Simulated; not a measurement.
The relaxed structure here is a generated cell of TiC: the first start was made by placing the elements on the sites of a structure type, and the end was not matched to a known phase here, so it may be hypothetical. Known forms of TiC include space group No. 225.

The end point of a relaxation of TiC. Computed with r2SCAN (plane waves to 500 eV, PAW, scalar-relativistic).

```
CELL_PARAMETERS angstrom
     -1.41287     1.41287     5.31751
      1.41287    -1.41287     5.31751
      1.41287     1.41287    -5.31751
ATOMIC_POSITIONS crystal
  Ti 0.25450 0.25450 0.00000
  Ti 0.00450 0.50450 0.50000
  C  0.66150 0.66150 0.00000
  C  0.41150 0.91150 0.50000
```

Task: Find the space group and the Wyckoff positions (tolerance 0.01 Å).

Result: Space group I4₁md (No. 109); a = b = 2.826 Å, c = 10.635 Å, α = β = γ = 90.00°

```tsv
atom	site	symmetry	x	y	z
Ti	4a	2mm.	0.0000	0.0000	0.0045
C	4a	2mm.	0.0000	0.0000	0.4115
```

Task: Give the shortest distances between elements (the closest pairs, up to four, under 3.6 Å).

Result: C–Ti 2.19 Å; Ti–Ti 2.83 Å; C–C 2.83 Å.

```yaml
volume_per_atom: 10.61 Å³
density: 4.68 g/cm³
band_gap: zero (metallic)
Density of states at the Fermi level: about 0.35 states/eV/atom (0.05 eV Fermi–Dirac broadening, 23×23×23 k-mesh)
```

No spin polarisation in the result.

The run could not lower the symmetry of its start; a shaken copy of this end point relaxes with r2SCAN to Fm-3m (No. 225), 0.77 eV/atom lower.
